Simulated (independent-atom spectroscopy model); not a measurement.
**Data sheet for LuH₂ClO₂ from an independent-atom model**

Density 5.903 g/cm³ (from a cell in the Crystallography Open Database); formula mass 244 g/mol; mass fractions Lu 71.6 %, H 0.8 %, Cl 14.5 %, O 13.1 %.

**X-ray optical constants.** Computed refractive index n = 1 − δ + iβ (Henke tables, independent atoms, no near-edge structure). The attenuation length counts photoabsorption alone, and no critical angle is given where β exceeds 0.3 δ.

| hν (eV) | δ | β | attenuation length (μm) | critical angle (°) |
| --- | --- | --- | --- | --- |
| 277 | 5.858e-03 | 4.330e-03 | 0.0823 | – |
| 301 | 5.268e-03 | 3.642e-03 | 0.0900 | – |
| 466 | 2.744e-03 | 1.386e-03 | 0.153 | – |
| 1253.6 | 4.832e-04 | 9.716e-05 | 0.810 | 1.78 |
| 1740 | 2.429e-04 | 1.291e-04 | 0.439 | – |
| 2293.2 | 1.629e-04 | 6.122e-05 | 0.703 | – |
| 4510.8 | 5.043e-05 | 7.093e-06 | 3.08 | 0.575 |
| 17400 | 3.505e-06 | 2.132e-07 | 26.6 | 0.152 |
| 19000 | 2.943e-06 | 1.544e-07 | 33.6 | 0.139 |
| 22162.9 | 2.163e-06 | 8.736e-08 | 51.0 | 0.119 |

The total electron density is 1.54 per Å³.

**Photoelectron survey.** Simulated survey. Each area is atoms × Dirac-Hartree-Slater cross section × dipole angular factor (unpolarised light) × TPP-2M mean free path, with flat transmission and tabulated elemental binding energies, so there are no chemical shifts. The TPP-2M gap parameter is set to 0, which shortens the paths if the solid is an insulator. Listed are full shells bound by more than 14 eV, with kinetic energy above 150 eV and area above 1 % of the strongest (a doublet is listed only if both partners pass the cuts on binding and kinetic energy, and then whole if its stronger partner passes 1 %); Auger lines and the 2s levels of N, O and F are left out, and shallow levels are bands in real solids.

Conditions: photon energy 1486.7 eV, 54.7° between source and analyser.

Peaks as binding energy (eV) (assignment, relative intensity): 18.0 (Cl 3s, 2.4), 26.7 (Lu 5p3/2, 8.4), 33.6 (Lu 5p1/2, 3.9), 57.3 (Lu 5s, 4.1), 196.3 (Lu 4d5/2, 100.0), 200.0 (Cl 2p3/2, 17.7), 202.0 (Cl 2p1/2, 9.0), 206.1 (Lu 4d3/2, 69.0), 270.0 (Cl 2s, 19.3), 359.2 (Lu 4p3/2, 51.1), 412.4 (Lu 4p1/2, 21.0), 506.8 (Lu 4s, 16.9), 532.0 (O 1s, 54.8).

**X-ray fluorescence.** Calculated with the Sherman equation for a thick sample under monochromatic light: primary fluorescence only, ideal detector. Only a fixed set of main lines is modelled (Kα, Kβ; from Sc Lℓ, Lη, Lα, Lβ1-4,6,15, Lγ1-3; from Gd Mα and Mβ, which are rough), and Siegbahn partners within 80 eV are merged at their weighted mean. Lines under 1 keV or 0.3 % are left out.

Conditions: 59.54 keV photons, incidence 90°, take-off 30° from the surface.

| energy (keV) | assignment | relative intensity | depth (μm) |
| --- | --- | --- | --- |
| 1.582 | Lu Mα1,2 | 2.5 | 0.70 |
| 1.633 | Lu Mβ | 0.37 | 0.34 |
| 6.753 | Lu Lℓ | 3.3 | 4.3 |
| 7.650 | Lu Lα1,2 | 100.0 | 6.0 |
| 7.857 | Lu Lη | 1.9 | 6.4 |
| 8.607 | Lu Lβ4 | 35.7 | 8.1 |
| 8.709 | Lu Lβ1 | 94.1 | 8.3 |
| 8.738 | Lu Lβ6 | 1.5 | 8.4 |
| 8.847 | Lu Lβ3 | 50.0 | 8.6 |
| 9.048 | Lu Lβ2,15 | 26.3 | 9.1 |
| 10.144 | Lu Lγ1 | 10.6 | 5.2 |
| 10.490 | Lu Lγ2,3 | 10.7 | 4.2 |

The depth is the 1/e sampling depth of each line in this geometry.

**Photon attenuation.** Computed as the mass-weighted sum of elemental attenuation coefficients from the Elam tables.

| hν (keV) | μ/ρ (cm²/g) | half-value layer (mm) | photo (%) | coherent (%) | incoherent (%) |
| --- | --- | --- | --- | --- | --- |
| 4.44 | 559.6 | 0.00210 | 99.0 | 1.0 | 0.0 |
| 8.048 | 123.5 | 0.00950 | 96.8 | 3.1 | 0.0 |
| 9.05 | 91.28 | 0.0129 | 96.1 | 3.8 | 0.1 |
| 10 | 167.3 | 0.00702 | 98.1 | 1.9 | 0.0 |
| 15 | 92.07 | 0.0128 | 97.7 | 2.2 | 0.1 |
| 25.3 | 23.28 | 0.0504 | 95.0 | 4.6 | 0.4 |
| 30 | 14.89 | 0.0789 | 93.6 | 5.7 | 0.7 |
| 50 | 3.904 | 0.301 | 87.0 | 10.0 | 3.0 |
| 80 | 5.190 | 0.226 | 94.2 | 3.5 | 2.3 |
| 200 | 0.5470 | 2.15 | 74.8 | 6.7 | 18.5 |
